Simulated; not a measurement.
Mo3Ir (Cu3Au type, Pm-3m) at seven volumes, plane-wave PAW PBEsol, scaled uniformly. One row is withheld.

| V (Å³/atom) | P (GPa) |
|---|---|
| 13.640 | 34.53 |
| 14.090 | 21.13 |
| 14.540 | ? |
| 14.989 | 0.00 |
| 15.439 | -8.31 |
| 15.889 | -15.39 |
| 16.339 | -21.39 |

Fit the shown pressures and predict the withheld one.

P = (3/2)B₀(x^(7/2) − x^(5/2))[1 + (3/4)(B′ − 4)(x − 1)] with x = (V₀/V)^(2/3). Least squares on the six rows gives V₀ = 14.989 Å³/atom, B₀ = 299 GPa, B′ = 4.31. At V = 14.540, x = 1.0205 and P = 9.71 GPa. The run itself gave 9.73 GPa.

A made-up cell: these elements were put on the sites of a structure type; neither database checked (COD, Materials Project) lists it. Its standing as an ambient phase is unchecked. The cell was relaxed with PBEsol under the symmetry of its start; of distortions, only those at the zone centre were tested. No spin polarisation was allowed. Spin–orbit coupling is left out wherever it is not named.

Potentials: the earlier of the program's two PAW sets. The files were generated under PBE; for other functionals the program regenerates the frozen cores, and for LDA and PBEsol the local potential too.
